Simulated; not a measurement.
Data:

IrO2:
```xyz
6
Lattice="4.4869 0.0000 0.0000 0.0000 4.4869 0.0000 0.0000 0.0000 3.1622" Properties=species:S:1:pos:R:3 pbc="T T T"
Ir     0.0000     0.0000     0.0000
Ir     2.2435     2.2435     1.5811
O      1.3851     1.3851     0.0000
O      3.6286     0.8583     1.5811
O      0.8583     3.6286     1.5811
O      3.1018     3.1018     0.0000
```

This is the r²SCAN-relaxed structure.

All from r²SCAN (plane waves, PAW), unless another level is named. Give the electronic character.

metallic (no gap).

Predict the density of states at the Fermi level.

0.48 states/eV per atom (mean over ±0.08 eV).

Give the formation energy from the elements (no fitted shifts).

-0.92 eV/atom.

Next, the gap with spin–orbit coupling?

none (metallic).

Space group P4_2/mnm (rutile). Symmetry was held in the r²SCAN relaxation; of distortions, only those at the zone centre were tested. No spin polarisation was allowed. The volume moved by -15 % from the start of the relaxation. The references are the lowest solids computed at this level, not always the standard phases (solids in place of the gases). Scalar-relativistic: spin–orbit coupling is off unless named, which matters more the heavier the elements.

Potentials: the later of the program's two PAW sets.
